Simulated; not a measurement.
A plane-wave DFT run (scalar-relativistic PAW potentials unless the input names others): input and command.

```yaml
crystal:
  lattice:
    - [4.3782969439, 0.0, 0.0]
    - [-2.189148472, 3.7917163788, 0.0]
    - [0.0, 0.0, 4.6532796488]
  atoms:
    - { symbol: V, position: [0.0, 0.0, 0.5] }
    - { symbol: V, position: [0.3333333333, 0.6666666667, 0.0] }
    - { symbol: V, position: [0.6666666667, 0.3333333333, 0.0] }
    - { symbol: Re, position: [0.0, 0.0, 0.0] }
basis:
  ecutwfc: 420
kpoints:
  mp_grid: { grid: [12, 12, 10] }
hamiltonian:
  xc: pbe
  pseudopotentials: { kind: nc }
scf:
  occupations: { method: gaussian, width: 0.1 }
  max_iter: 75
output:
  forces: true
  eigenvalues: true
  stress: true
relax:
  adjacent_minimum: "off"
  f_tol: 0.01
  max_steps: 80
  cell: { stress_tol: 0.05 }
magnetization:
  spin_polarized: true
  spin_orbit: true
```

```bash
dft run input.yaml --threads 1 --pin off --max-ram 2560MiB --backend cpu --events-out ev --progress --plain --runs-dir out
```

Task: What will the program do with this input?

Result: The program refuses it, because of spin-orbit coupling on scalar files and without noncollinear: true (magnetization: not typed → {"spin_polarized": true, "spin_orbit": true}; hamiltonian.pseudopotentials: not typed → {"kind": "nc"}). Without those keys it is accepted.

Abridged log:
```
Error: 2 input errors — fix all and re-run
  1. inconsistent input (magnetization.spin_orbit, magnetization.noncollinear): true requires noncollinear: true — spin–orbit coupling acts on 2-spinor wavefunctions; set both flags
  2. inconsistent input (magnetization.spin_orbit, hamiltonian.pseudopotentials.kind): true requires a fully-relativistic hamiltonian.pseudopotentials.kind (nc_fr or paw_fr), or kind: all_electron without datasets and paw, which then solves Dirac's equation on LAPW. paw_fr resolves this project's PAW files (source: dft) by j as it reads them
```